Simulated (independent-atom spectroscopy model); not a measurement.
Calculated thin-foil intensities (RBEB ionisation, xraylib yields and rates) for an ideal detector. Only a fixed set of main lines is modelled (Kα, Kβ; from Sc Lℓ, Lη, Lα, Lβ1-4,6,15, Lγ1-3; from Gd Mα and Mβ, which are rough), and Siegbahn partners within 80 eV are merged at their weighted mean. Lines under 0.5 % are left out. Conditions: 120 keV beam, spectrum up to 40 keV.

Q: Every element of the compound shows at least one peak. Which elements are present, and in what ratio?

```csv
energy (keV),relative intensity
0.348,2.7
0.353,1.3
0.396,2.9
0.400,1.5
0.468,0.80
1.041,19.0
2.622,100.0
2.816,8.1
4.089,26.1
4.460,3.4
```

In this model the signal per atom, relative to the largest, is 1.00 for the peak at 4.089, 0.726 for the peak at 1.041, 0.957 for the peak at 2.622.

A: NaScCl₄. Assignments: 0.348 Sc Lℓ, 0.353 Sc Lη, 0.396 Sc Lα1,2, 0.400 Sc Lβ1, 0.468 Sc Lβ3,4, 1.041 Na Kα1,2, 2.622 Cl Kα1,2, 2.816 Cl Kβ1,3, 4.089 Sc Kα1,2, 4.460 Sc Kβ1,3. Intensity over signal per atom gives Sc 26.1/1.00 ≈ 26, Na 19.0/0.726 ≈ 26, Cl 100.0/0.957 ≈ 100, in the ratio 1 : 1 : 4.
